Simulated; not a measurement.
**Ba2CuBrO2: all-electron results**

```yaml
crystal:
  lattice:
    - [2.17229, 1.25417, 9.86722]
    - [-2.17229, 1.25417, 9.86722]
    - [0.00000, -2.50834, 9.86722]
  atoms:
    - { symbol: Ba, position: [0.25155, 0.25155, 0.25155] }
    - { symbol: Ba, position: [0.74845, 0.74845, 0.74845] }
    - { symbol: Cu, position: [0.50000, 0.50000, 0.50000] }
    - { symbol: Br, position: [0.00000, 0.00000, 0.00000] }
    - { symbol: O, position: [0.56118, 0.56118, 0.56118] }
    - { symbol: O, position: [0.43882, 0.43882, 0.43882] }
```

Atom numbers follow the list: Ba1, Ba2, Cu3, Br4, O5, O6.

Structure from Materials Project entry mp-552934 (possibly hypothetical), not relaxed further.

No spin–orbit coupling, which matters for the heavy atoms here.

Methods: DFT, r2SCAN, all-electron LAPW, scalar-relativistic; DFT, r2SCAN, PAW with the program's default frozen-core files, scalar-relativistic.

For LAPW: a Γ-centred 6×6×6 k mesh, Fermi–Dirac smearing of 0.03 eV, basis error target 1 meV/atom, no spin polarisation. PAW takes a cutoff of 500 eV at this cell (files made with PBE, cores remade for this functional). The runs share mesh, smearing and spin set-up. Values come from LAPW unless marked.

```yaml
Pressure_at_this_cell: -1.54 GPa
Löwdin_charges_with_0.70_e_of_the_cell_spilling_out_of_the_atomic_basis_so_their_sizes_and_signs_hang_on_that_basis: Ba1 1.72, Cu3 0.51, Br4 -0.71, O5 -1.28 e
Bader_charges_from_the_PAW_run: Ba1 +1.54, Cu3 +0.42, Br4 -0.81, O5 -1.34 e
Largest_force: 0.249 eV/Å on O5
Volume_per_atom: 26.88 Å³
```

Problem. Stress xx, yy, zz (compression positive): what does the calculation give?

Solution. -1.26, -1.26, -2.08 GPa.

Problem. Band gap: what does the calculation give?

Solution. 2.59 eV, direct at L (0.5, 0, 0).

Of two timed runs behind this (inputs of 6 atoms), the shorter took 60 s of wall time and the longer 6.6 min, on 2 threads of AMD EPYC 7R43 (Zen 3). Launch command: `dft run input.yaml --threads 2 --pin off --max-ram 6144MiB --backend cpu --events-out ev --progress --plain --runs-dir out`. The hosts were shared, so the times are rough. The program was a development build.
